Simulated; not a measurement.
ZrS2:
```
CELL_PARAMETERS angstrom
      3.63504     0.00000     0.00000
     -1.81752     3.14804     0.00000
      0.00000     0.00000     5.71961
ATOMIC_POSITIONS crystal
  Zr 0.00000 0.00000 0.00000
  S  0.66667 0.33333 0.74470
  S  0.33333 0.66667 0.25530
```

Relaxed with PBE+D3(BJ). Special points in fractions of this cell's reciprocal vectors: Γ (0.000, 0.000, 0.000); M (0.500, 0.000, 0.000); K (0.333, 0.333, 0.000); A (0.000, 0.000, 0.500); L (0.500, 0.000, 0.500); H (0.333, 0.333, 0.500).

List the band energies nearest the valence-band maximum at these points for DFT-PBE+D3(BJ) with spin–orbit coupling with PAW potentials.

In eV from the valence-band maximum; about four levels below and three above (degenerate sets whole), none deeper than 8.9 eV; points with the same levels are listed once.

| k | below | above |
|---|---|---|
| Γ | -0.21 -0.21 0.00 0.00 | 1.39 1.39 1.40 1.40 |
| M | -2.19 -2.19 -1.48 -1.48 | 0.85 0.85 3.17 3.17 |
| K | -2.31 -2.31 -1.59 -1.59 | 2.08 2.08 3.02 3.02 |
| A | -0.50 -0.50 -0.42 -0.42 | 1.34 1.34 1.35 1.35 |
| L | -1.10 -1.10 -0.86 -0.86 | 0.65 0.65 3.16 3.16 |
| H | -2.01 -2.01 -2.00 -2.00 | 2.21 2.21 2.62 2.62 |

Space group P-3m1 (CdI2 type). The PBE+D3(BJ) relaxation kept the symmetry of its start. The run is not spin-polarised.

Potentials: the later of the program's two PAW sets.
